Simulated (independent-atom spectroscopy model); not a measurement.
X-ray reflectivity of HfO₂ / TaN / GaN

Simulated: specular X-ray reflectivity by Parratt recursion with Névot-Croce roughness and Henke factors; no beam divergence or background; θ is the grazing angle of incidence, not 2θ. Photon energy 8047.8 eV; layers from the top.

```tsv
layer	density (g/cm³)	thickness (nm)	roughness of its top (nm)
HfO₂	9.17	14.9	0.69
TaN	12.49	10.8	0.46
GaN	6.15	substrate	0.64
```

```
θ (°)  log₁₀ R
 0.09    -0.01
 0.13    -0.02
 0.17    -0.03
 0.21    -0.04
 0.25    -0.05
 0.29    -0.07
 0.33    -0.09
 0.37    -0.15
 0.41    -0.46
 0.45    -1.14
 0.49    -0.70
 0.53    -1.44
 0.57    -2.05
 0.61    -1.86
 0.65    -2.51
 0.69    -1.93
 0.73    -1.80
 0.77    -2.22
 0.81    -4.00
 0.85    -2.73
 0.89    -2.59
 0.93    -2.99
 0.97    -3.06
 1.01    -2.78
 1.05    -2.92
 1.09    -3.75
 1.13    -3.96
 1.17    -3.22
 1.21    -3.21
 1.25    -3.63
 1.29    -4.07
 1.33    -3.85
 1.37    -3.98
 1.41    -5.15
 1.45    -4.39
 1.49    -3.84
 1.53    -3.82
 1.57    -4.18
 1.61    -5.20
 1.65    -5.20
```

The reflectivity stays below one half from 0.41° on. Away from its ends the grid shows 8 minima deeper than 0.02 in log₁₀ R, and log₁₀ R is -5.2 at 1.65°.
